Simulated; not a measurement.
A starting guess for AlRu2C:

```yaml
crystal:
  lattice:
    - [2.88510, 0.00000, 0.00000]
    - [-1.44255, 2.49857, 0.00000]
    - [0.00000, 0.00000, 12.86900]
  atoms:
    - { symbol: Al, position: [0.66667, 0.33333, 0.25000] }
    - { symbol: Al, position: [0.33333, 0.66667, 0.75000] }
    - { symbol: Ru, position: [0.33333, 0.66667, 0.41494] }
    - { symbol: Ru, position: [0.66667, 0.33333, 0.58506] }
    - { symbol: Ru, position: [0.66667, 0.33333, 0.91494] }
    - { symbol: Ru, position: [0.33333, 0.66667, 0.08506] }
    - { symbol: C, position: [0.00000, 0.00000, 0.50000] }
    - { symbol: C, position: [0.00000, 0.00000, 0.00000] }
```

**Question.** What pressure and largest force component does the unnamed program at the PBE level (PAW) find here?

**Answer.** 28.6 GPa and 3.11 eV/Å.

**Question.** Cell and atoms are relaxed under the start's symmetry. What changes?

**Answer.** The volume grows by 4.7 % and the energy changes by -141 meV/atom; space group P6_3/mmc. Structure at the end of this first relaxation, on a coarse k-mesh:
```yaml
crystal:
  lattice:
    - [2.88765, 0.00000, 0.00000]
    - [-1.44382, 2.50077, 0.00000]
    - [0.00000, 0.00000, 13.45464]
  atoms:
    - { symbol: Al, position: [0.66667, 0.33333, 0.25000] }
    - { symbol: Al, position: [0.33333, 0.66667, 0.75000] }
    - { symbol: Ru, position: [0.33333, 0.66667, 0.40421] }
    - { symbol: Ru, position: [0.66667, 0.33333, 0.59579] }
    - { symbol: Ru, position: [0.66667, 0.33333, 0.90421] }
    - { symbol: Ru, position: [0.33333, 0.66667, 0.09579] }
    - { symbol: C, position: [0.00000, 0.00000, 0.50000] }
    - { symbol: C, position: [0.00000, 0.00000, 0.00000] }
```

The start of the workflow was typed in or built on a structure type; neither database checked (COD, Materials Project) lists it. Its standing as an ambient phase is unchecked. The PBE relaxation kept the symmetry of its start; its stability against distortions is not shown here. No spin polarisation was allowed.

Potentials: the later of the program's two PAW sets.
